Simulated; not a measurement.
Input and command of a plane-wave DFT calculation:

```yaml
crystal:
  lattice:
    - [6.2604336893, 0.0, 0.0]
    - [0.0, 6.2604336893, 0.0]
    - [0.0, 0.0, 24.2604336893]
  atoms:
    - { symbol: Mo, position: [0.25, 0.75, 0.3297550284] }
    - { symbol: Mo, position: [0.25, 0.25, 0.3297550284] }
    - { symbol: Mo, position: [0.75, 0.75, 0.3297550284] }
    - { symbol: Mo, position: [0.75, 0.25, 0.3297550284] }
    - { symbol: Mo, position: [0.5, 0.5, 0.3942678249] }
    - { symbol: Mo, position: [0.5, 0.0, 0.3942678249] }
    - { symbol: Mo, position: [0.0, 0.5, 0.3942678249] }
    - { symbol: Mo, position: [0.0, 0.0, 0.3942678249] }
    - { symbol: Mo, position: [0.7456984628, 0.2539718464, 0.4577712862] }
    - { symbol: Mo, position: [0.7505057734, 0.750461172, 0.4592597393] }
    - { symbol: Mo, position: [0.2507059419, 0.2507538028, 0.4566252873] }
    - { symbol: Mo, position: [0.2541247245, 0.74573543, 0.457735999] }
    - { symbol: Mo, position: [0.0030384168, 0.0031586894, 0.520100649] }
    - { symbol: Mo, position: [0.0003566418, 0.4977007817, 0.5252832553] }
    - { symbol: Mo, position: [0.497719865, 0.0002910927, 0.5252869815] }
    - { symbol: Mo, position: [0.498647643, 0.4985471992, 0.5252974748] }
    - { symbol: Mo, position: [0.2223657664, 0.7575836619, 0.5873982696] }
    - { symbol: Mo, position: [0.2526369715, 0.2525871201, 0.5804404481] }
    - { symbol: Mo, position: [0.7691591204, 0.7690333489, 0.5857251134] }
    - { symbol: Mo, position: [0.7573872535, 0.2222997028, 0.5874280769] }
    - { symbol: "N", position: [0.8830037363, 1.0260026026, 0.6426350476] }
    - { symbol: "N", position: [1.0263247358, 0.8830870443, 0.6426680569] }
basis:
  ecutwfc: 420
kpoints:
  mp_grid: { grid: [3, 3, 1] }
hamiltonian:
  xc: pbe
  dispersion: d3bj
scf:
  occupations: { method: gaussian, width: 0.1 }
output:
  forces: true
  eigenvalues: true
  write_density: true
  volumetric_format: npy
efield:
  axis: 3
  dipole_correction: true
  ramp_width: 0.04
```

```bash
dft run input.yaml --threads 4 --pin off --max-ram 10240MiB --backend cpu --events-out ev --progress --plain --runs-dir out
```

Processor: Arm Neoverse V2, 4 threads, on a host shared with other jobs.

How long does it run, and how much memory does it take?

About 32 s on 4 threads of Arm Neoverse V2, on a shared host, peak memory 3 GiB. It solves 174 bands at 5 k points (the mesh reduced by symmetry) with about 18669 plane waves, in 11 SCF iterations.
